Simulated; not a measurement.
**Tl₂CdSnSb₄, settings compared**

The input file (plane waves):

```yaml
crystal:
  lattice:
    - [-4.144987, 4.144987, 3.550716]
    - [4.144987, -4.144987, 3.550716]
    - [4.144987, 4.144987, -3.550716]
  atoms:
    - { symbol: Tl, position: [0.5, 0.0, 0.5] }
    - { symbol: Tl, position: [0.0, 0.5, 0.5] }
    - { symbol: Cd, position: [0.5, 0.5, 0.0] }
    - { symbol: Sn, position: [0.0, 0.0, 0.0] }
    - { symbol: Sb, position: [0.42166, 0.42166, 0.36418] }
    - { symbol: Sb, position: [0.57834, 0.94252, 0.0] }
    - { symbol: Sb, position: [0.05748, 0.05748, 0.63582] }
    - { symbol: Sb, position: [0.94252, 0.57834, 0.0] }
  symmetry: { tolerance: 0.0003 }
kpoints:
  mp_grid: { grid: [4, 4, 4], shift: [0, 0, 0] }
magnetization:
  spin_polarized: false
scf:
  occupations: { method: fermi_dirac, width: 0.0326 }
hamiltonian:
  pseudopotentials: { kind: paw }
  xc: pbe
basis:
  ecutwfc: 420
output:
  forces: true
  stress: true
  eigenvalues: true
  write_density: true
  write_potential: true
  elf: true
  volumetric_format: npy
```

The command:

```bash
dft run input.yaml --threads 1 --pin off --max-ram 2560MiB --backend cpu --events-out ev --progress --plain --runs-dir out
```

Origin of the cell: a known structure type with other elements, at an estimated volume, so it need not be a known compound.

Output of this run (shortened):

```
Pseudopotentials: kind: paw
Pseudopotential: Tl, paw, valence charge 13, recommended cutoff 420 eV (normal), Tl.paw
Pseudopotential: Cd, paw, valence charge 20, recommended cutoff 420 eV (normal), Cd.paw
Pseudopotential: Sn, paw, valence charge 14, recommended cutoff 420 eV (normal), Sn.paw
Pseudopotential: Sb, paw, valence charge 15, recommended cutoff 420 eV (normal), Sb.paw
Functional definition: PBE
  exchange = pbe_x(kappa = kappa, mu = beta*pi^2/3)
  correlation = pbe_c(beta = beta)
Crystal: 8 atoms, lattice volume = 244.018 Å³
Basis set: ecut = 420 eV, 4807 PW (Γ), exchange–correlation on 96×96×96 points (8 copies of the dense FFT grid, shifted against one another)
Bands: 72, of which v1, the nominal top of the filled ones, is band 60 counted from 1 (59 counted from 0)
Symmetry: 8 space group operations
[… 10 lines left out …]
Initial density: superposition of atomic densities (neutral atoms: chi_scale 0, normalization atom), corrected by the library's trained network
Functional: x = pbe(κ = 0.804, μ = 0.219515), c = pbe(β = 0.066725)
SCF iter   1: F=—  HF=-63103.068681 eV  Δρ=1.37e-3  dr2=1.11e-2  defer=8
SCF iter   2: F=—  HF=-63103.069599 eV  Δρ=9.65e-4  dr2=6.32e-3  defer=40
SCF iter   3: F=—  HF=-63103.068873 eV  Δρ=2.60e-4  dr2=2.70e-4  defer=40
SCF iter   4: F=—  HF=-63103.068828 eV  Δρ=1.35e-4  dr2=6.27e-5  defer=40
SCF iter   5: F=—  HF=-63103.068722 eV  Δρ=3.14e-5  dr2=8.12e-6  defer=40
SCF iter   6: F=—  HF=-63103.068721 eV  Δρ=1.34e-5  dr2=7.10e-7  defer=40
SCF iter   7: F=—  HF=-63103.068721 eV  Δρ=7.75e-6  dr2=1.97e-7  defer=40
SCF iter   8: F=-63103.068721 eV  HF=-63103.068721 eV  Δρ=1.82e-6  dr2=1.27e-8
SCF 1 converged in 8 iterations: F = -63103.068721 eV  dr2 = 1.27e-8
SCF converged after 8 iterations
Free energy (F): -63103.068721 eV
Harris-Foulkes:  -63103.068721 eV  (|F-HF|=1.46e-11)
Internal energy: -63103.042300 eV  (E = F + TS)
E sigma→0 (E₀):  -63103.055510 eV
Entropy (-TS):   -0.026422 eV (-3.303 meV/atom)
Fermi energy:    9.067795 eV
--- Per-component energies (eV) ---
  E_band       = -1294.983952
  E_kinetic    = 2186.502542
  E_local      = -13390.830297  (includes V_loc(G=0)·N_el)
  E_nonlocal   = 2083.388674
  E_hartree    = 6114.487869
  E_xc         = -1573.563777
  E_vxc        = -985.619097  (∫ρ·V_xc dr)
  E_paw        = -46848.544104  (= ΣΔE_a)
  E_vpaw       = -3417.401553  (= ΣTr[D̂ρ^β])
  E_aug_tail   = 0.000073  (compensation charges beyond the density's cutoff)
  E_ewald      = -11674.483279
  E_smearing   = -0.026422  (= −TS)
  Σ components = -63103.068721   (vs F -63103.068721, Δ=0.00e0)
--- Forces (eV/Å), atoms counted from 1 ---
  atom   1  Tl     0.000000    -0.000000     0.000000
  atom   2  Tl    -0.000000     0.000000     0.000000
  atom   3  Cd    -0.000000     0.000000    -0.000000
  atom   4  Sn     0.000000    -0.000000     0.000000
  atom   5  Sb     0.881371     0.881371     0.330024
  atom   6  Sb     0.881371    -0.881371    -0.330024
  atom   7  Sb    -0.881371    -0.881371     0.330024
  atom   8  Sb    -0.881371     0.881371    -0.330024
  max |Σ_I F_I| component: 2.22e-16 eV/Å
--- Stress (GPa, compression-positive) ---
        1.865305      -0.000000       0.000000
       -0.000000       1.865305      -0.000000
       -0.000000      -0.000000       4.834370
  P = ⅓ Tr σ = 2.8550 GPa (28.550 kbar)
```

The same input was run again with these changes:

1. `kpoints.mp_grid.shift` [0, 0, 0] → [0.5, 0.5, 0.5]
2. `scf.eigensolver.kind` default → davidson; `basis.precision` default → f64; `hamiltonian.pseudopotentials` { kind: paw } → { kind: paw, source: jth }
3. `hamiltonian.xc` pbe → r2scan
4. `kpoints.mp_grid.kspacing` default → 0.3; `scf.max_iter` default → 100

```json
{"run": "base", "end": "converged", "SCF iterations": "8", "P (GPa)": "2.85", "max force component (eV/Å)": "0.881", "moment (μB)": "–", "ΔE(σ→0) (meV/atom)": "0"}
{"run": "1", "end": "converged", "SCF iterations": "8", "P (GPa)": "2.81", "max force component (eV/Å)": "0.873", "moment (μB)": "–", "ΔE(σ→0) (meV/atom)": "-5.24"}
{"run": "2", "end": "input refused", "SCF iterations": "0", "P (GPa)": "–", "max force component (eV/Å)": "–", "moment (μB)": "–", "ΔE(σ→0) (meV/atom)": "–"}
{"run": "3", "end": "converged", "SCF iterations": "8", "P (GPa)": "2.07", "max force component (eV/Å)": "0.720", "moment (μB)": "–", "ΔE(σ→0) (meV/atom)": "–"}
{"run": "4", "end": "input refused", "SCF iterations": "0", "P (GPa)": "–", "max force component (eV/Å)": "–", "moment (μB)": "–", "ΔE(σ→0) (meV/atom)": "–"}
```

Energies are compared only where functional, datasets, charge and starting cell are the same.

Caveats of the base run: no spin-orbit coupling, though heavy elements are present.

Run 3: the cutoff lies below the datasets' advice.

Time of the base run: 24 s of wall time on 1 CPU thread(s) of a shared host, from the program's own first density.
